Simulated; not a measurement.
A comparison from first-principles data. When a metal or semiconductor film converts to its oxide, the product takes more or less room than the layer it consumed. Under 1 the scale is porous; far over 2 it tends to buckle or spall.

The yardstick is α-quartz SiO2. A film 5 nm thick converts fully, free to grow only along its normal.

Methods, by column: volume per atom: PBEsol, relaxed cell; the element's atomic volume: PBEsol, the element in its room-temperature structure; ΔH_f: PBEsol, 0 K, against the elements in the same set-up, no fitted corrections.

Not checked to be the ambient phase: OsO2 (rutile). No claim is made that these are known or stable phases: WO3 (ReO3 type). Over 15 meV/atom above the lowest phase of their formula at hand: WO3 (ReO3 type) (29 meV/atom, PBEsol). Spin–orbit coupling is left out unless named. No other phase of the formula is at hand at the same level beside OsO2 (rutile). ΔH_f counts from the lowest computed solid of each element, oxygen or nitrogen as a molecular crystal: O (C2/m, antiferromagnetic), Os (P6_3/mmc), Pb (Fm-3m), Si (Fd-3m), W (Im-3m).

The figures follow from the printed values by these rules: volume per host atom = V × atoms per host atom; ratio = product volume per host atom/element's volume; thickness = start × ratio.

| crystal | V (Å³/atom) | atoms per host atom | V of the element (Å³/atom) | ΔH_f (eV/atom) | product volume per host atom (Å³) | Pilling–Bedworth ratio | final thickness (nm) |
|---|---|---|---|---|---|---|---|
| OsO2 (rutile) | 10.52 | 3.000 | 13.89 | −0.937 | 17.358 | 1.250 | 6.3 |
| PbO2 (rutile) | 14.20 | 3.000 | 30.04 | −0.831 | 42.600 | 1.418 | 7.1 |
| α-quartz SiO2, reference | 12.82 | 3.000 | 20.05 | −2.808 | 38.460 | 1.918 | 9.6 |
| WO3 (ReO3 type) | 13.71 | 4.000 | 15.69 | −2.128 | 54.840 | 3.495 | 17.5 |

Q: Check the column «product volume per host atom (Å³)» against the rules: one row is wrong, and what depends on it inherits the slip. Find and correct it.

A: The row of OsO2 (rutile) shows 17.358. From its own inputs, product volume per host atom: 10.52 × 3.000 = 31.560 Å³. Carried on: Pilling–Bedworth ratio: 31.560/13.89 = 2.272; final thickness: 5 × 2.272 = 11.4 nm. The other rows agree with the rules.

With the correction: Ranking by Pilling–Bedworth ratio, lowest first: PbO2 (1.418 ± 0.047), α-quartz SiO2 (1.918 ± 0.064), OsO2 (rutile) (2.272 ± 0.075), WO3 (ReO3 type) (3.495 ± 0.12). The ± follows from allowances picked for this note (volume per atom 1 %, element's atomic volume 1 %, 3 % for the model), carried to first order and added in quadrature; ≈ joins neighbours closer than their two ± added in quadrature.

Grown layers are often amorphous and less dense than these crystals (thermal SiO2 exceeds the quartz figure). Phases over 50 meV/atom above the lowest one at hand were not drawn (by r²SCAN where it compared them, else by the largest value; a layered or molecular lowest phase counts only with a dispersion term); other phases could lie lower still. Rows were sampled with a lean to familiar crystals, related or not, whatever their agreement with measurement; tables with many equal figures were not kept. Limits of the draw: ΔH_f under −0.1 eV/atom, no layered crystals; for ΔH_f, runs without a dispersion term, no Mn, and elements whose lowest cell is their usual one. As a rule kept out of such tables: 4f compounds, open-shell compounds run without a Hubbard term, cells found unstable in the tests at hand, cells close to a higher symmetry, and runs set to a pressure or over 12 % in volume from the crystal's fullest run.
